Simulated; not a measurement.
The relaxed structure here is a generated cell of Ru: the first start was made by placing the elements on the sites of a structure type, and the end was not matched to a known phase here, so it may be hypothetical. Known forms of Ru include space group No. 194.

A relaxed structure of Ru. Method: PBEsol (plane waves to 420 eV, PAW, scalar-relativistic).

```xyz
8
Lattice="-3.2284 3.2284 3.2284 3.2284 -3.2284 3.2284 3.2284 3.2284 -3.2284" Properties=species:S:1:pos:R:3 pbc="T T T"
Ru     0.8370     0.8370     0.8370
Ru    -0.8370     2.3915     0.8370
Ru     2.3915     0.8370    -0.8370
Ru     0.8370    -0.8370     2.3915
Ru     2.3915     2.3915     2.3915
Ru     0.8370     4.0654    -0.8370
Ru     4.0654    -0.8370     0.8370
Ru    -0.8370     0.8370     4.0654
```

### Question
Determine the symmetry and give the standard cell with its independent sites.

### Answer
Space group Ia-3 (No. 206); a = b = c = 6.457 Å, α = β = γ = 90.00°

```
atom  site  symmetry       x       y       z
----  ----  --------  ------  ------  ------
Ru     16c       .3.  0.1296  0.1296  0.1296
```

This is the AFLOW prototype A_cI16_206_c (as in Si).

### Question
Give the shortest distances between elements (the closest pairs, up to four, under 3.6 Å).

### Answer
Ru–Ru 2.28 Å.

The volume per atom is 16.82 Å³ and the band gap is no gap (metallic). The density of states at the Fermi level is about 1.2 states/eV/atom (0.05 eV Fermi–Dirac broadening, 10×10×10 k-mesh).

The run was done without spin polarisation, so magnetism was not tested.

The run could not lose the symmetry of its start, so the end can be a saddle point.
